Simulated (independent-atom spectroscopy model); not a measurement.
# X-ray fluorescence of TaZn₂N₃

Material: TaZn₂N₃, density 7.735 g/cm³ (from a DFT-relaxed cell). Calculated with the Sherman equation for a thick sample under monochromatic light: primary fluorescence only, ideal detector. Only a fixed set of main lines is modelled (Kα, Kβ; from Sc Lℓ, Lη, Lα, Lβ1-4,6,15, Lγ1-3; from Gd Mα and Mβ, which are rough), and Siegbahn partners within 80 eV are merged at their weighted mean. Lines under 1 keV or 0.3 % are left out.

Conditions: 30 keV photons, incidence 60°, take-off 40° from the surface.

```
energy (keV)  assignment  relative intensity  depth (μm)
       1.709    Ta Mα1,2                0.49        0.42
       7.173       Ta Lℓ                 1.6         5.5
       8.140    Ta Lα1,2                45.5         7.3
       8.428       Ta Lη                0.86         7.9
       8.631    Zn Kα1,2               100.0         8.4
       9.213      Ta Lβ4                 9.4         9.7
       9.316      Ta Lβ6                0.68          10
       9.343      Ta Lβ1                40.6          10
       9.488      Ta Lβ3                12.8          10
       9.572    Zn Kβ1,3                17.3          11
       9.651   Ta Lβ2,15                11.7          11
      10.895      Ta Lγ1                 3.5         4.7
      11.251    Ta Lγ2,3                 2.3         4.2
```

The depth is the 1/e sampling depth of each line in this geometry.

No peak is listed for N: its lines are not excited, lie outside the range or fall under the cut.
